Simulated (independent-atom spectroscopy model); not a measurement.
## X-ray reflectivity of HfN / SiC

Calculated: specular X-ray reflectivity by Parratt recursion with Névot-Croce roughness and Henke factors; no beam divergence or background; θ is the grazing angle of incidence, not 2θ. Photon energy 6930.3 eV; layers from the top.

```tsv
layer	density (g/cm³)	thickness (nm)	roughness of its top (nm)
HfN	12.46	46.2	0.4
SiC	3.21	substrate	1
```

```csv
θ (°),log₁₀ R
0.07,-0.01
0.09,-0.01
0.11,-0.02
0.13,-0.02
0.15,-0.02
0.17,-0.03
0.19,-0.03
0.21,-0.03
0.23,-0.04
0.25,-0.04
0.27,-0.05
0.29,-0.05
0.31,-0.06
0.33,-0.06
0.35,-0.07
0.37,-0.08
0.39,-0.09
0.41,-0.10
0.43,-0.11
0.45,-0.13
0.47,-0.16
0.49,-0.20
0.51,-0.28
0.53,-0.43
0.55,-0.61
0.57,-0.79
0.59,-0.86
0.61,-1.06
0.63,-1.15
0.65,-1.13
0.67,-1.33
0.69,-1.50
0.71,-1.40
0.73,-1.44
0.75,-1.69
0.77,-1.79
0.79,-1.66
0.81,-1.68
0.83,-1.91
0.85,-2.08
0.87,-1.94
0.89,-1.88
0.91,-2.03
0.93,-2.28
0.95,-2.26
0.97,-2.11
0.99,-2.13
1.01,-2.33
1.03,-2.53
1.05,-2.43
```

The reflectivity stays below one half from 0.53° on. Away from its ends the grid shows 5 minima deeper than 0.02 in log₁₀ R, and log₁₀ R is -2.4 at 1.05°.
